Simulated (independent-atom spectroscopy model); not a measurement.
**LaMgTl: ion backscattering**

Material: LaMgTl, density 7.25 g/cm³ (from a cell in the Crystallography Open Database). Calculated for a thin film: kinematic factor at the mean atomic weight, Rutherford cross section in the laboratory frame with L'Ecuyer screening, area = atoms × cross section. Energy loss, isotope splitting and nuclear resonances are left out, resolution is ideal, and atoms about as light as the ion give no peak.

Input settings:

```yaml
task: "rbs"
elements: ["La", "Mg", "Tl"]
counts: [1, 1, 1]
density: 7.25   # g/cm^3
ion: "He"
ion_energy: 2.0   # MeV
scattering_angle: 170   # deg
```

Conditions: 2 MeV ⁴He ions, scattering angle 170°.

```
energy (keV)  assignment  relative intensity  kinematic factor  cross section (b/sr)
        1034          Mg                 2.1            0.5170                 0.179
        1784          La                49.8            0.8919                  4.22
        1850          Tl               100.0            0.9252                  8.48
```

Q: How do the shares of the listed intensity compare with the atomic fractions?

A: Tl: 65.8 % of the intensity, 33.3 % of the atoms; La: 32.8 % of the intensity, 33.3 % of the atoms; Mg: 1.4 % of the intensity, 33.3 % of the atoms. The Rutherford cross section grows roughly as Z².
